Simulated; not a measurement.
Si:
Space group Cmcm (No. 63); a = 3.8310 Å, b = 10.7183 Å, c = 12.6842 Å, α = β = γ = 90.00°

```
atom  site  symmetry       x       y       z
----  ----  --------  ------  ------  ------
Si      8f       m..  0.0000  0.2427  0.5549
Si      8f       m..  0.0000  0.5713  0.1573
Si      8f       m..  0.0000  0.0287  0.5906
```
(The calculation used a cell of 12 atoms; values per cell refer to that cell.)

Relaxed at zero pressure with r²SCAN (plane waves, PAW).

**Question.** The volume is lowered by 6 % and shape and atoms relax at that volume. What pressure results, and how do the axes share the change?

**Answer.** 5.9 GPa; a -2.2 %, b -1.5 %, c -2.4 %; the energy rises by 23 meV/atom.

**Question.** The gap sampled on the k-mesh is 0.69 eV before. And after?

**Answer.** 0.58 eV.

**Question.** Give the new structure.

**Answer.** 
Space group Cmcm (No. 63); a = 3.748 Å, b = 10.553 Å, c = 12.377 Å, α = β = γ = 90.00°

| atom | site | symmetry | x | y | z |
|---|---|---|---|---|---|
| Si | 8f | m.. | 0.0000 | 0.2427 | 0.5561 |
| Si | 8f | m.. | 0.0000 | 0.5717 | 0.1575 |
| Si | 8f | m.. | 0.0000 | 0.0293 | 0.5916 |

The phase is kept; no other phase was compared at this pressure.

The workflow started from a Materials Project entry (that database holds measured and hypothetical structures alike); the Crystallography Open Database copy checked does not list it. It is not the phase usual at ambient conditions (space group No. 227). The cell was relaxed with r²SCAN under the symmetry of its start; its stability against distortions is not shown here.

Potentials: the later of the program's two PAW sets.
